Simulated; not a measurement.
Each is relaxed and computed with plane-wave PAW PBEsol. Which is the only metal?
A) TaC, P-6m2 (Ta on 1a, C on 1d)
B) LiTaO3, P4mm (Ta on 1b, Li on 1a, O on 1b, O on 2c)
C) B4C, Cm (Pearson symbol mS30)
D) Ta2O5, Pmmm (Pearson symbol oP7)

A, TaC, P-6m2 (Ta on 1a, C on 1d). TaC: metal; B4C: gap 2.82 eV (indirect); LiTaO3: gap 2.21 eV (indirect); Ta2O5: gap 0.32 eV (indirect). Typed or built starts, not in the databases checked: LiTaO3, P4mm (Ta on 1b, Li on 1a, O on 1b, O on 2c). Not the usual ambient phase: TaC, P-6m2 (Ta on 1a, C on 1d); LiTaO3, P4mm (Ta on 1b, Li on 1a, O on 1b, O on 2c). Standing as an ambient phase not checked: B4C, Cm (Pearson symbol mS30); Ta2O5, Pmmm (Pearson symbol oP7). Unstable at this level: Ta2O5, Pmmm (Pearson symbol oP7). All cells were relaxed under the symmetry of their starts (and spin orders); stability against distortions was not tested throughout. Rows with no word on spin ran without spin polarisation. Spin–orbit coupling is left out wherever it is not named.

Potentials: the earlier of the program's two PAW sets. The files were generated under PBE; for other functionals the program regenerates the frozen cores, and for LDA and PBEsol the local potential too.
